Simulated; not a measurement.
With PBE in a plane-wave PAW code, WSe$_{2}$ in the CdI2 type structure (P-3m1) relaxes to a = 3.296 Å, c = 7.377 Å. W has 6 nearest neighbours from 2.57 Å (octahedral); Se has 3 nearest neighbours from 2.57 Å (trigonal pyramidal). Its formation energy from the elements is -0.31 eV/atom, with no fitted shifts.

Electronic character: metallic (no gap).

A made-up cell: these elements were put on the sites of a structure type; the Crystallography Open Database copy checked does not list it. It is not the phase usual at ambient conditions (space group No. 194). The PBE relaxation kept the symmetry of its start; whether a distortion lowers the energy is not shown. The run is not spin-polarised. A crystal of weakly bound layers computed without a dispersion correction: the cell and the soft elastic constants depend strongly on that. The references are the lowest solids computed at this level, not always the standard phases. Spin–orbit coupling is left out wherever it is not named.

Potentials: the later of the program's two PAW sets.
